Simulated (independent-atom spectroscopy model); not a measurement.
**X-ray reflectivity of WO₃ / LiF / Ga₂O₃ / GaAs**

Simulated: specular X-ray reflectivity by Parratt recursion with Névot-Croce roughness and Henke factors; no beam divergence or background; θ is the grazing angle of incidence, not 2θ. Photon energy 17479.3 eV; layers from the top.

```csv
layer,density (g/cm³),thickness (nm),roughness of its top (nm)
WO₃,7.02,11.6,0.37
LiF,2.28,1.74,0.39
Ga₂O₃,5.61,1.8,0.32
GaAs,5.32,substrate,0.6
```

(θ (°), log₁₀ R): (0.080, -0.03), (0.110, -0.06), (0.140, -0.13), (0.170, -0.53), (0.200, -0.89), (0.230, -1.58), (0.260, -2.60), (0.290, -1.93), (0.320, -1.82), (0.350, -2.08), (0.380, -2.87), (0.410, -3.60), (0.440, -2.61), (0.470, -2.48), (0.500, -2.69), (0.530, -3.38), (0.560, -4.40), (0.590, -3.26), (0.620, -3.06), (0.650, -3.22), (0.680, -3.76), (0.710, -6.12), (0.740, -4.01), (0.770, -3.69), (0.800, -3.75), (0.830, -4.15), (0.860, -5.27), (0.890, -4.91), (0.920, -4.39), (0.950, -4.35), (0.980, -4.61), (1.010, -5.17), (1.040, -5.39), (1.070, -5.08), (1.100, -5.05), (1.130, -5.23), (1.160, -5.41), (1.190, -5.39), (1.220, -5.42), (1.250, -5.68), (1.280, -6.12), (1.310, -5.85), (1.340, -5.55), (1.370, -5.54), (1.400, -5.87), (1.430, -7.00), (1.460, -6.45), (1.490, -5.86), (1.520, -5.76), (1.550, -5.99), (1.580, -6.73), (1.610, -7.24), (1.640, -6.31), (1.670, -6.12), (1.700, -6.25), (1.730, -6.76), (1.760, -7.98), (1.790, -6.91), (1.820, -6.59), (1.850, -6.64)

The reflectivity stays below one half from 0.17° on. Away from its ends the grid shows 10 minima deeper than 0.02 in log₁₀ R, and log₁₀ R is -6.6 at 1.85°.
